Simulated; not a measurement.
CdS:
```
CdS
1.0
    4.12437     0.00000     0.00000
   -2.06219     3.57181     0.00000
    0.00000     0.00000     6.70978
Cd S
2 2
Direct
  0.66667   0.33333   0.50021
  0.33333   0.66667   0.00021
  0.66667   0.33333   0.87679
  0.33333   0.66667   0.37679
```

Relaxed with PBEsol. Special points in fractions of this cell's reciprocal vectors: Γ (0.000, 0.000, 0.000); M (0.500, 0.000, 0.000); K (0.333, 0.333, 0.000); A (0.000, 0.000, 0.500); L (0.500, 0.000, 0.500); H (0.333, 0.333, 0.500).

**Question.** List the band energies nearest the valence-band maximum at these points for PBEsol (plane waves, PAW).

**Answer.** In eV from the valence-band maximum; about four levels below and three above (degenerate sets whole), none deeper than 8.9 eV; points with the same levels are listed once.

```json
[
 {"k": "Γ", "below": "-0.78 -0.78 -0.05 0.00 0.00", "above": "1.09 2.68 6.36 6.36"},
 {"k": "M", "below": "-2.72 -1.93 -1.34 -0.78", "above": "3.63 3.76 4.97"},
 {"k": "K", "below": "-3.19 -1.90 -1.90 -1.70", "above": "4.49 5.06 5.06"},
 {"k": "A", "below": "-0.40 -0.40 -0.40 -0.40", "above": "2.75 2.75 6.04 6.04"},
 {"k": "L", "below": "-1.39 -1.39 -1.37 -1.37", "above": "3.36 3.36 5.26 5.26"},
 {"k": "H", "below": "-2.51 -2.51 -1.15 -1.15", "above": "4.30 4.30 5.96 5.96"}
]
```

Space group P6_3mc (wurtzite). The PBEsol relaxation kept the symmetry of its start. Spin–orbit coupling is left out wherever it is not named.

Potentials: the earlier of the program's two PAW sets. The files were generated under PBE; for other functionals the program regenerates the frozen cores, and for LDA and PBEsol the local potential too.
